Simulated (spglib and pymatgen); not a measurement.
# Au2S in Pn-3m

Space group Pn-3m, origin choice 1 (No. 224); a = 5.274 Å, b = 5.274 Å, c = 5.274 Å, α = 90.00°, β = 90.00°, γ = 90.00°

```tsv
atom	site	symmetry	x	y	z
S	2a	-43m	0.0000	0.0000	0.0000
Au	4c	.-3m	0.7500	0.7500	0.7500
```

**Question.** List all atoms of the conventional cell.

**Answer.** 6 atoms, in fractional coordinates:

| atom | x | y | z |
|---|---|---|---|
| S | 0.0000 | 0.0000 | 0.0000 |
| S | 0.5000 | 0.5000 | 0.5000 |
| Au | 0.2500 | 0.2500 | 0.7500 |
| Au | 0.2500 | 0.7500 | 0.2500 |
| Au | 0.7500 | 0.2500 | 0.2500 |
| Au | 0.7500 | 0.7500 | 0.7500 |

Coordinates from mp-947 of the Materials Project (computed, not measured). By spglib and pymatgen, symprec 0.01 Å.
